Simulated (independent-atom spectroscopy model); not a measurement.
# Data sheet for Ti₂Ga from an independent-atom model

Density 5.674 g/cm³ (from a cell in the Crystallography Open Database); formula mass 166 g/mol; mass fractions Ti 57.9 %, Ga 42.1 %.

**Microprobe k-ratios.** k-ratios are calculated against notional pure-element standards by Monte Carlo with 8000 tracks; absorption is included, secondary fluorescence is not, and H to Be give no line.

Beam 10 keV at normal incidence, take-off angle 40°.

| line | mass share (%) | k-ratio | k / mass fraction | escaping fraction | mean depth (nm) |
| --- | --- | --- | --- | --- | --- |
| Ti Kα | 57.9 | 0.593 | 1.02 | 0.98 | 110 |
| Ga Lα | 42.1 | 0.320 | 0.76 | 0.66 | 160 |

**Electron backscattering and penetration.** Monte Carlo simulation with 6000 electron tracks, free-atom Dirac elastic cross sections and the Joy-Luo stopping power; no straggling, secondaries or channelling.

Beam tilt 70° from the normal.

| beam (keV) | backscatter coefficient | mean exit energy / beam energy | depth holding 99 % of tracks (nm) | median deposition depth (nm) | radius holding 90 % of exits (nm) |
| --- | --- | --- | --- | --- | --- |
| 7 | 0.57 | 0.80 | 250 | 61 | 160 |
| 20 | 0.58 | 0.81 | 1400 | 360 | 890 |
| 50 | 0.57 | 0.82 | 6700 | 1800 | 4400 |

Time and hardware: of two timed runs behind this (inputs of 6 atoms), the shorter took 0.43 s of wall time and the longer 1.3 s, on one thread of Intel Xeon at 2.6 GHz (Ice Lake). The hosts were shared, so the times are rough.
